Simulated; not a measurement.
An input:

Input:
```yaml
crystal:
  lattice:
    - [1.5111020906, 0.8724351988, 4.9529577857]
    - [-1.5111020906, 0.8724351988, 4.9529577857]
    - [0.0, -1.7448703976, 4.9529577857]
  atoms:
    - { symbol: Ti, position: [0.7491942311, 0.7491942311, 0.7491942311] }
    - { symbol: Ti, position: [0.2508057689, 0.2508057689, 0.2508057689] }
    - { symbol: C, position: [0.0, 0.0, 0.0] }
    - { symbol: N, position: [0.5, 0.5, 0.5] }
kpoints:
  mp_grid: { grid: [16, 16, 16] }
hamiltonian:
  xc: r2scan
  pseudopotentials: { kind: paw }
scf:
  occupations: { method: gaussian, width: 0.05 }
relax:
  f_tol: 0.01
  max_steps: 60
  cell: { stress_tol: 0.03 }
output: { eigenvalues: true }
```

Problem. How many symmetry operations and irreducible k-points will the run report?

Solution. 12 operations, 417 of 4096 k-points.

Problem. With a cutoff of 500 eV, how many plane waves at Γ?

Solution. 1033.

It took roughly 4 core-minutes on shared server cores.

Space group R-3m. The first step of the workflow began from a Materials Project structure, measured or hypothetical; the Crystallography Open Database copy checked does not list it. Whether it is the stable phase at ambient conditions was not checked. Symmetry was held in the r²SCAN relaxation; its stability against distortions is not shown here. The run is not spin-polarised.

Potentials: the later of the program's two PAW sets.

The program is a plane-wave DFT code.
